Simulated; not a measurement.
**P vacancy in EuPAu, calculated**

Computed with a plane-wave PAW code (scalar-relativistic, PAW set soft_2): PBEsol, collinear spin, 420 eV cutoff, k-mesh 3×3×3.

The relaxed host crystal (no gap at this level of theory):

```xyz
6
Lattice="4.2446 0.0000 0.0000 -2.1223 3.6759 0.0000 0.0000 0.0000 8.0929" Properties=species:S:1:pos:R:3 pbc="T T T"
Eu    0.0000    0.0000    0.0000
Eu    0.0000    0.0000    4.0464
P     0.0000    2.4506    2.0232
P     2.1223    1.2253    6.0696
Au    0.0000    2.4506    6.0696
Au    2.1223    1.2253    2.0232
```

Supercell of 24 atoms, rows of the matrix [[0,0,1],[2,2,0],[-2,0,0]] times the cell vectors; P vacancy at (0.333, 0.667, 0.250) in fractions of the cell above. Atoms are relaxed at the host's cell, from a start shaken by 0.03 Å near the defect. The cell loses 1 of its 8 P, so this is a heavily defective crystal.

**Question.** How does the lattice relax around the defect?

**Answer.** Distances from the empty P site (Å), by shell of the perfect crystal:

```csv
shell,perfect crystal,"relaxed, charge 0"
3 Au,2.45,2.39
6 Eu,3.18,3.16
```

| charge | moment of the cell (μB) | gap of the cell on the mesh (eV) |
| --- | --- | --- |
| 0 | 55.43 | 0.00 |

At charge 0 the unpaired electrons sit on atoms with moments (μB): 8 Eu of 6.72.


Caveats: 4f shell without a U, which puts 4f levels too near the Fermi level; open f or d shells may hold a state above the lowest; small supercell, so energies and levels can be off by tenths of an eV; one random start near the defect, so other minima are possible.

Wall times, where recorded: PBEsol single point (24 atoms), 38 s; PBEsol cell relaxation (6 atoms), 39 s; PBEsol relaxation (23 atoms), 12 min. They ran on 8 threads of Arm Neoverse V1. Launch command: `dft run input.yaml --threads 8 --pin off --max-ram 14336MiB --backend cpu --events-out ev --progress --plain --runs-dir out`. The times give a sense of scale, and aren't a controlled comparison. The machines were shared with other jobs. The program was a development build.
